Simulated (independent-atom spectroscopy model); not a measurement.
Model calculation of the refractive index n = 1 − δ + i β from Henke atomic scattering factors, independent atoms; the tables cover 30 eV to 30 keV.

The intended calculation: Dy₃Mg₂CrS₈, density 4.282 g/cm³, photon energy 2293.2 eV.

Q: This was typed. What does the program do?

```yaml
formula: Dy3Mg2CrS8
density: 4.282   # g/cm3
photon_energy: 5   # eV
```

A: It refuses the input: photon energy outside the tables. The typed 5 eV is below 30 eV. The sound input gives δ = 1.314e-04 and β = 3.194e-05.
